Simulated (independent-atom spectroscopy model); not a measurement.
# RbAsF₆: photoelectron survey

Material: RbAsF₆, density 3.844 g/cm³ (from a DFT-relaxed cell). Peak areas are calculated for a homogeneous solid (computed cross sections, dipole angular factors, TPP-2M paths, tabulated binding energies of the elements, no chemical shifts). The TPP-2M gap parameter is set to 0, which shortens the paths if the solid is an insulator. At this photon energy non-dipole terms are ignored and TPP-2M is extrapolated. Listed are full shells bound by more than 14 eV, with kinetic energy above 150 eV and area above 1 % of the strongest (a doublet is listed only if both partners pass the cuts on binding and kinetic energy, and then whole if its stronger partner passes 1 %); Auger lines and the 2s levels of N, O and F are left out, and shallow levels are bands in real solids.

Conditions: photon energy 2984.3 eV, 54.7° between source and analyser.

```
binding energy (eV)  assignment  relative intensity
               15.3    Rb 4p3/2                 2.5
               16.3    Rb 4p1/2                 1.4
               30.5       Rb 4s                 2.1
               41.7       As 3d                 4.7
              112.0    Rb 3d5/2                 7.0
              113.0    Rb 3d3/2                 4.9
              141.2    As 3p3/2                14.5
              146.2    As 3p1/2                 7.7
              204.7       As 3s                10.6
              239.1    Rb 3p3/2                23.3
              248.7    Rb 3p1/2                12.4
              326.7       Rb 3s                14.2
              685.4        F 1s                98.9
             1323.6    As 2p3/2                81.5
             1359.1    As 2p1/2                42.5
             1527.0       As 2s                37.6
             1804.0    Rb 2p3/2               100.0
             1864.0    Rb 2p1/2                51.2
             2065.0       Rb 2s                32.9
```

Question: How do the shares of the listed intensity compare with the atomic fractions?

Answer: Rb: 45.8 % of the intensity, 12.5 % of the atoms; As: 36.2 % of the intensity, 12.5 % of the atoms; F: 18.0 % of the intensity, 75.0 % of the atoms. Subshell cross sections and mean free paths differ from peak to peak.
